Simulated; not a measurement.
**CmAs₃ (AuCu3-type structure)**

The computed numbers are results of PBE+U (U_eff = 4 eV on Cm 5f), scalar-relativistic (collinear spin) in a plane-wave PAW code at 420 eV, Γ-centred 6×6×6 mesh, 0.05 eV Gaussian smearing; PAW files: the program's generated set soft_2.

```
Cm As
1.0
     4.40718    0.00000    0.00000
     0.00000    4.40718    0.00000
     0.00000    0.00000    4.40718
Cm As
1 3
Direct
  0.00000 0.00000 0.00000
  0.00000 0.50000 0.50000
  0.50000 0.50000 0.00000
  0.50000 0.00000 0.50000
```

This is a trial structure made by placing the elements on a prototype's sites, so it needn't be the stable form.

The geometry is fixed. Moments are started on Cm in several ways. q is the propagation vector of an order in a doubled cell, in units of this cell's reciprocal vectors; doubled cells take an equivalent mesh or are counted from a ferromagnetic run in the same cell, unless said otherwise. Energies count from the first row, the state in which the cell was relaxed.

The starts:
- ferromagnetic
- no spin polarisation
- antiparallel, q = (0, 0, 1/2)
- antiparallel, q = (0, 1/2, 1/2)
- antiparallel, q = (1/2, 1/2, 1/2)

(1) Which start ends lowest?

Answer:

(1) Lowest: ferromagnetic, though «antiparallel, q = (0, 1/2, 1/2)» lies within 1.0 meV/atom, too near to part.

```
                            start  largest typed moment (μB)  ΔE (meV/atom)  gap on the mesh (eV)  P (GPa)  final spin moments (μB)
                    ferromagnetic                      7.50*            0.0                 metal      0.0        Cm 6.81; As -0.09
             no spin polarisation                       0.00         1573.8                 metal     -1.8                     none
    antiparallel, q = (0, 0, 1/2)                      7.00*            6.2                 metal      0.3           Cm 6.86, -6.86
  antiparallel, q = (0, 1/2, 1/2)                      7.00*            1.0                 metal      0.1           Cm 6.87, -6.87
antiparallel, q = (1/2, 1/2, 1/2)                      7.00*            3.0                 metal      0.1           Cm 6.84, -6.84
```

A star marks runs that didn't start from the typed moments alone: they went on from the state of an earlier run.

The program noted a lower state or an instability beside: antiparallel, q = (0, 0, 1/2); antiparallel, q = (1/2, 1/2, 1/2). The lower rows of the table may be what it saw.

The row without spin polarisation prices the pairing of the open shell's electrons, in one of several fillings that the shell can take under U, not a magnetic ordering energy.

Only orders that fit these small cells were tried, so the real crystal's order may be another.

These numbers lack spin–orbit coupling. Site moments are of spin, integrated over atomic spheres.

The open shells may stand above their lowest state.

Cost: 7 of the runs behind this (inputs of 4 to 8 atoms) needed 12 to 55 s of wall time each (median 25 s), on 2 threads (processor not recorded). The program was a development build.
